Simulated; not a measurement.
CeO$_{2}$:
```cif
data_Ce4O8
_chemical_formula_sum 'Ce4 O8'
_space_group_name_H-M_alt 'Fm-3m'
_space_group_IT_number 225
_space_group_name_Hall '-F 4 2 3'
_cell_length_a 5.39806
_cell_length_b 5.39806
_cell_length_c 5.39806
_cell_angle_alpha 90.000
_cell_angle_beta 90.000
_cell_angle_gamma 90.000
loop_
_atom_site_label
_atom_site_type_symbol
_atom_site_symmetry_multiplicity
_atom_site_Wyckoff_symbol
_atom_site_fract_x
_atom_site_fract_y
_atom_site_fract_z
_atom_site_occupancy
Ce1 Ce 4 a 0.00000 0.00000 0.00000 1
O1 O 8 c 0.25000 0.25000 0.25000 1
```
(The calculation used a cell of 3 atoms; values per cell refer to that cell.)

Relaxed with PBEsol.

### Question
Decompose the optical modes at the zone centre into irreducible representations, and say which are infrared and Raman allowed.

### Answer
Point group m-3m: Γ_opt = T1u + T2g. Infrared: T1u. Raman: T2g.

### Question
Assign frequencies (DFPT, PBEsol in a plane-wave PAW code; without the LO–TO term).

### Answer
T1u 277, T2g 434 cm⁻¹.

The PBEsol relaxation kept the symmetry of its start; phonons on a q-mesh show no instability. No spin polarisation was allowed. The 4f shell is in the valence. No Hubbard U is applied. Scalar-relativistic: spin–orbit coupling is off unless named, which matters more the heavier the elements.

Potentials: the later of the program's two PAW sets.
